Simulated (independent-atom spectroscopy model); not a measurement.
Simulated ion backscattering from a thin film (Rutherford cross sections with L'Ecuyer screening, mean atomic weights, no energy loss or resonances); ideal resolution, and atoms about as light as the ion give no peak. Conditions: 0.3 MeV ¹H ions, scattering angle 170°.

**Question.** Which composition gives this spectrum?

```csv
energy (keV),relative intensity
167.9,0.46
233.6,13.4
277.8,22.6
280.2,20.4
290.3,100.0
```

In this model the signal per atom, relative to the largest, is 0.00342 for the peak at 167.9, 0.0251 for the peak at 233.6, 0.226 for the peak at 277.8, 0.307 for the peak at 280.2, 1.00 for the peak at 290.3.

A. Li₄Cr₃Ni₂Sb₃O₁₆
B. Li₂Cr₂Ni₂Sb₃O₇
C. Li₂Cr₂Ni₃Sb₂O₁₆
D. Li₄Cr₂Ni₃Sb₃O₁₆

**Answer.** A. Assignments: 167.9 Li, 233.6 O, 277.8 Cr, 280.2 Ni, 290.3 Sb. Intensity over signal per atom gives Li 0.46/0.00342 ≈ 130, O 13.4/0.0251 ≈ 530, Cr 22.6/0.226 ≈ 100, Ni 20.4/0.307 ≈ 67, Sb 100.0/1.00 ≈ 100, in the ratio 4 : 16 : 3 : 2 : 3.
